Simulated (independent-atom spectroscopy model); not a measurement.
Angle-resolved photoemission from 1.3 nm ZrO₂ on InP

Model calculation of the angle-resolved photoelectron peak ratio of a uniform film on a substrate, with effective attenuation lengths from TPP-2M inelastic mean free paths (nominal band gaps) corrected for elastic scattering by the single-scattering albedo, Dirac-Hartree-Slater cross sections, magic-angle geometry in the dipole approximation. Angles are from the surface normal. Film ZrO₂ (5.41 g/cm³) on InP (4.81 g/cm³), photon energy 1486.7 eV, peaks O 1s (film) and In 3d5/2 (substrate).

Attenuation lengths: 1.60 nm for the film peak in the film, 1.72 nm for the substrate peak in the film and 1.98 nm in the substrate.

The ratio is R = R∞·[1 − exp(−d/(L_f cos θ))]/exp(−d/(L_s cos θ)), with L_f and L_s the first two lengths and R∞ = 0.4777 the ratio of the bulk signals, which holds the third.

```
emission angle (°)  film/substrate ratio
                 0                 0.567
                10                 0.579
                20                 0.619
                30                 0.697
                40                 0.839
                45                 0.952
                50                  1.11
                55                  1.35
```
